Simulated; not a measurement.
## Structure search for SrHfO

The calculation used DFT PBE, scalar-relativistic, plane waves, PAW. All cells share a 420 eV cutoff and Γ-centred k meshes spaced at most about 0.3 Å⁻¹ (about 0.25 or finer for metals, 2π included). No spin polarisation.

The zero of energy is the elements' standard structures at the same level (O₂ as a molecule); no fitted shifts are applied.

All energies are static (0 K, no zero-point motion). Larger cells and other orderings weren't all tried, so the list isn't exhaustive. These runs have no spin–orbit coupling, which can matter for Hf.

Invented guesses were relaxed alike, and ends that match in structure were merged. ΔE counts from the first row. Coordination counts O atoms around Hf and Sr (those within 1.25 times the shortest such distance or 1.15 times the sum of covalent radii; the shortest distance is added where it is long for a bond). The ends were matched against large subsets of the Crystallography Open Database and the Materials Project, so a missing match doesn't prove that a structure is unreported.

| # | reached from | type and space group | atoms | Å³/atom | coordination | ΔE (meV/atom) | gap on mesh (eV) | in databases |
| --- | --- | --- | --- | --- | --- | --- | --- | --- |
| 1 | GdOF type (P4/nmm), changed on relaxing | P4/mmm (No. 123) | 3 | 20.6 | Sr 4, Hf 2 | 0 | 0.00 | no match |
| 2 | LaSiRu type (P4/nmm) | P4/nmm (No. 129) | 6 | 23.2 | Sr 4, Hf 1 | 59 | 0.00 | no match |
| 3 | random cell | P4/mmm (No. 123) | 3 | 19.6 | Sr 2, Hf 4 | 217 | 0.00 | no match |
| 4 | CaZnSn type (P6_3/mmc) | P6_3/mmc (No. 194) | 6 | 24.9 | Sr 6 from 3.9 Å, Hf 3 | 276 | 0.00 | no match |
| 5 | LiHPd type (P4/mmm) | P4/mmm (No. 123) | 3 | 32.3 | Sr 8 from 4.0 Å, Hf 2 | 675 | 0.00 | no match |
| 6 | random cell | P-6m2 (No. 187) | 3 | 27.4 | Sr 3, Hf 6 from 3.9 Å | 1299 | 0.00 | no match |

The lowest: Space group P4/mmm (No. 123), tetragonal, a = 3.827 Å, c = 4.227 Å. Around Sr lie 4 O at 2.71 Å, 8 Hf at 3.43 Å, 4 Sr at 3.83 Å and 2 Sr at 4.23 Å; Hf is surrounded by 2 O at 2.11 Å, 8 Sr at 3.43 Å and 4 Hf at 3.83 Å; O has 2 Hf at 2.11 Å and 4 Sr at 2.71 Å. Its energy over the elements is −1.48 eV/atom. A negative formation energy is needed for stability but isn't enough: competing phases decide. An observed structure of this formula, if there is one, may be missing.

```cif
data_structure
_symmetry_space_group_name_H-M 'P4/mmm'
_symmetry_Int_Tables_number 123
_cell_length_a 3.8275
_cell_length_b 3.8275
_cell_length_c 4.2266
_cell_angle_alpha 90.000
_cell_angle_beta 90.000
_cell_angle_gamma 90.000
_cell_volume 61.92
loop_
_atom_site_label
_atom_site_type_symbol
_atom_site_symmetry_multiplicity
_atom_site_Wyckoff_symbol
_atom_site_fract_x
_atom_site_fract_y
_atom_site_fract_z
_atom_site_occupancy
Sr1 Sr 1 c 0.50000 0.50000 0.00000 1
Hf1 Hf 1 b 0.00000 0.00000 0.50000 1
O1 O 1 a 0.00000 0.00000 0.00000 1
```

The second: Space group P4/nmm (No. 129), tetragonal, a = 4.693 Å, c = 6.332 Å. Sr is surrounded by 4 O at 2.50 Å, 4 Sr at 3.32 Å and 4 Hf at 3.66 Å; Hf has 1 O at 1.95 Å, 4 Hf at 3.40 Å and 4 Sr at 3.66 Å; O has 1 Hf at 1.95 Å and 4 Sr at 2.50 Å. Counting O atoms around Hf and Sr, the first has Sr 4, Hf 2 and the second has Sr 4, Hf 1. Shaken at random and relaxed again, row 1 came back. Cells without such a test can be saddle points. Some types were kept out of the candidates beforehand, so the set may lack a known form.
